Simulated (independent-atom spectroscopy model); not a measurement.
# Photoelectron survey of WSe₂

Material: WSe₂, density 9.32 g/cm³ (nominal value). Peak areas are calculated for a homogeneous solid (computed cross sections, dipole angular factors, TPP-2M paths, tabulated binding energies of the elements, no chemical shifts). The TPP-2M gap parameter is 1.2 eV. At this photon energy non-dipole terms are ignored and TPP-2M is extrapolated. Listed are full shells bound by more than 14 eV, with kinetic energy above 150 eV and area above 1 % of the strongest (a doublet is listed only if both partners pass the cuts on binding and kinetic energy, and then whole if its stronger partner passes 1 %); Auger lines and the 2s levels of N, O and F are left out, and shallow levels are bands in real solids.

Input settings:

```yaml
task: "xps"
elements: ["W", "Se"]
counts: [1, 2]
density: 9.32   # g/cm^3
photon_energy: 9251.7   # eV
source_analyser_angle: 54.7   # deg
valence_electrons: 18
tpp_gap_parameter: 1.2   # eV
```

Conditions: photon energy 9251.7 eV, 54.7° between source and analyser.

| binding energy (eV) | assignment | relative intensity |
| --- | --- | --- |
| 31.4 | W 4f7/2 | 1.0 |
| 33.6 | W 4f5/2 | 0.84 |
| 36.8 | W 5p3/2 | 4.1 |
| 45.3 | W 5p1/2 | 2.6 |
| 75.6 | W 5s | 2.9 |
| 160.7 | Se 3p3/2 | 7.8 |
| 166.5 | Se 3p1/2 | 4.3 |
| 229.6 | Se 3s | 12.7 |
| 243.5 | W 4d5/2 | 15.0 |
| 255.9 | W 4d3/2 | 11.4 |
| 423.6 | W 4p3/2 | 27.1 |
| 490.4 | W 4p1/2 | 16.2 |
| 594.1 | W 4s | 15.1 |
| 1433.9 | Se 2p3/2 | 49.3 |
| 1474.3 | Se 2p1/2 | 27.3 |
| 1652.0 | Se 2s | 70.3 |
| 1809.0 | W 3d5/2 | 65.1 |
| 1872.0 | W 3d3/2 | 49.1 |
| 2281.0 | W 3p3/2 | 100.0 |
| 2575.0 | W 3p1/2 | 56.3 |
| 2820.0 | W 3s | 45.1 |

Question: How do the shares of the listed intensity compare with the atomic fractions?

Answer: W: 70.6 % of the intensity, 33.3 % of the atoms; Se: 29.4 % of the intensity, 66.7 % of the atoms. Subshell cross sections and mean free paths differ from peak to peak.
